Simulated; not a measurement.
Problem. Monolayer Zr2NO2 (M2XT2 MXene (fcc sites)-type, P-3m1 in the vacuum cell, 5 atoms) is relaxed with DFT-r²SCAN+D4 with PAW potentials. What in-plane lattice and thickness result?

Solution. a = 3.248 Å; 4.63 Å between the outermost nuclei.

Electronic character: metallic. Work function: 4.58 eV. Gap with spin–orbit coupling: none. Bader charges: O -1.33, Zr +2.32, N -1.97 e.

The layer was typed in or built on a layer type; whether it exists free-standing was not checked. The cell was relaxed with r²SCAN+D4 under the symmetry of its start; whether a distortion lowers the energy is not shown. The workflow began spin-polarised and lost its moments. Spin–orbit coupling is left out wherever it is not named.

Potentials: the later of the program's two PAW sets.
